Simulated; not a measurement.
## Sensitivity of the gradients in Y2NiB10 to the input

This input was run with an electronic-structure code:

```yaml
crystal:
  lattice:
    - [5.53691593, 0.0, 0.0]
    - [0.0, 11.05920209, 0.0]
    - [0.0, 0.0, 4.14146734]
  atoms:
    - { symbol: "Y", position: [0.18516661, 0.36264668, 0.5] }
    - { symbol: "Y", position: [0.81483339, 0.63735332, 0.5] }
    - { symbol: "Y", position: [0.31483339, 0.86264668, 0.5] }
    - { symbol: "Y", position: [0.68516661, 0.13735332, 0.5] }
    - { symbol: Ni, position: [0.0, 0.0, 0.0] }
    - { symbol: Ni, position: [0.5, 0.5, 0.0] }
    - { symbol: B, position: [0.37338406, 0.04088809, 0.0] }
    - { symbol: B, position: [0.62661594, 0.95911191, 0.0] }
    - { symbol: B, position: [0.12661594, 0.54088809, 0.0] }
    - { symbol: B, position: [0.87338406, 0.45911191, 0.0] }
    - { symbol: B, position: [0.33907467, 0.19860725, 0.0] }
    - { symbol: B, position: [0.66092533, 0.80139275, 0.0] }
    - { symbol: B, position: [0.16092533, 0.69860725, 0.0] }
    - { symbol: B, position: [0.83907467, 0.30139275, 0.0] }
    - { symbol: B, position: [0.02738167, 0.18585844, 0.0] }
    - { symbol: B, position: [0.97261833, 0.81414156, 0.0] }
    - { symbol: B, position: [0.47261833, 0.68585844, 0.0] }
    - { symbol: B, position: [0.52738167, 0.31414156, 0.0] }
    - { symbol: B, position: [0.19966223, 0.11433098, 0.30131291] }
    - { symbol: B, position: [0.80033777, 0.88566902, 0.69868709] }
    - { symbol: B, position: [0.80033777, 0.88566902, 0.30131291] }
    - { symbol: B, position: [0.30033777, 0.61433098, 0.69868709] }
    - { symbol: B, position: [0.19966223, 0.11433098, 0.69868709] }
    - { symbol: B, position: [0.69966223, 0.38566902, 0.30131291] }
    - { symbol: B, position: [0.69966223, 0.38566902, 0.69868709] }
    - { symbol: B, position: [0.30033777, 0.61433098, 0.30131291] }
kpoints:
  mp_grid: { grid: [6, 3, 8], shift: [0.5, 0.5, 0.5] }
scf:
  occupations: { method: fermi_dirac, width: 0.05 }
hamiltonian:
  xc: pbe
  pseudopotentials: { kind: paw }
output:
  forces: true
  stress: true
  populations: true
  efg:
    quadrupole_moments_barn: { Ni: 0.162, B: 0.04059 }
    contact_densities: true
```

It converged. Of its output the block on the nuclei alone is shown, without the SCF iterations, energies, forces and stress (one atom of each set):

```
--- PAW observables at the nuclei: V_zz in 10²¹ V/m², potentials from the cell's mean, atoms counted from 1 ---
  atom   1  Y  V_zz =    +0.826993   η = 0.9548   by run symmetry: allowed
            electrostatic potential = -5716.325098 V   contact ρ = 443882.271448 e/Å³
  atom   5  Ni V_zz =    -4.489818   η = 0.9187   by run symmetry: allowed   C_q = -17.5873 MHz
            electrostatic potential = -3570.237765 V   contact ρ = 130410.988223 e/Å³
  atom   7  B  V_zz =    -1.027936   η = 0.4945   by run symmetry: allowed   C_q = -1.0089 MHz
            electrostatic potential = -329.370975 V   contact ρ = 486.279750 e/Å³
  atom  11  B  V_zz =    -1.081058   η = 0.0667   by run symmetry: allowed   C_q = -1.0610 MHz
            electrostatic potential = -329.590273 V   contact ρ = 486.357010 e/Å³
  atom  15  B  V_zz =    -1.063813   η = 0.2759   by run symmetry: allowed   C_q = -1.0441 MHz
            electrostatic potential = -329.561783 V   contact ρ = 486.325655 e/Å³
  atom  19  B  V_zz =    -1.182274   η = 0.2054   by run symmetry: allowed   C_q = -1.1604 MHz
            electrostatic potential = -329.499827 V   contact ρ = 486.365439 e/Å³
```

Task: Can these gradients be trusted, and how do they compare with a run on standard settings?

Result: As results of these settings, within the limits told below. Against the standard input the change is `kpoints.mp_grid.shift`: not typed → [0.5, 0.5, 0.5]; `magnetization`: {spin_polarized: true} → not typed. A site carries the number of its first atom; V_zz in 10²¹ V/m².

```tsv
site	atom	V_zz standard	η standard	V_zz here	η here
Y	1	0.84	0.96	0.83	0.95
Ni	5	-4.74	0.82	-4.49	0.92
B7	7	-1.03	0.50	-1.03	0.49
B11	11	-1.08	0.08	-1.08	0.07
B15	15	-1.06	0.28	-1.06	0.28
B19	19	-1.18	0.20	-1.18	0.21
```

The largest change of V_zz is on Ni, from -4.74 to -4.49. In per cent, |V_zz| changes by -5 on Ni (all sites that start above 2). SCF iterations: 13 and 7.

On the reference run: With no gap above 0.1 eV, as in a metal, the gradients can converge slowly in k. Without spin–orbit coupling (the program notes it for Y) the gradients can shift by some per cent, and by up to a factor of two, as the program warns. With these PAW files V_zz is typically within 2 to 3 % of all-electron values, but misses above 10 % occur on Ni. The start moments die out, and the run ends without spin.

Run times: of two timed runs behind this (inputs of 26 atoms), the shorter needed 35 s of wall time and the longer 2.9 min, on 2 threads of Arm Neoverse V2. Launch command: `dft run input.yaml --threads 2 --pin off --max-ram 5120MiB --backend cpu --events-out ev --progress --plain --runs-dir out`. The hosts were shared, so the times are rough. The program was a development build.
